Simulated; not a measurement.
VGe₂ in space group P6/mmm (No. 191; V on 1a, Ge on 2d) at seven volumes, the unnamed program at the PBE level (PAW), shape and atoms relaxed at each. One row is withheld.

| V (Å³/atom) | P (GPa) |
|---|---|
| 14.277 | 12.57 |
| 14.747 | 7.71 |
| 15.218 | ? |
| 15.689 | 0.00 |
| 16.159 | -2.94 |
| 16.630 | -5.43 |
| 17.101 | -7.56 |

### Question
Fit the shown pressures and predict the withheld one.

### Answer
P = (3/2)B₀(x^(7/2) − x^(5/2))[1 + (3/4)(B′ − 4)(x − 1)] with x = (V₀/V)^(2/3). Least squares on the six rows gives V₀ = 15.692 Å³/atom, B₀ = 107 GPa, B′ = 4.59. At V = 15.218, x = 1.0207 and P = 3.52 GPa. The run itself gave 3.52 GPa.

The cell is a constructed one: a structure type filled with these elements; neither database checked (COD, Materials Project) lists it. Its standing as an ambient phase is unchecked. The PBE relaxation kept the symmetry of its start; whether a distortion lowers the energy is not shown. The workflow began spin-polarised and lost its moments.

Potentials: the later of the program's two PAW sets.
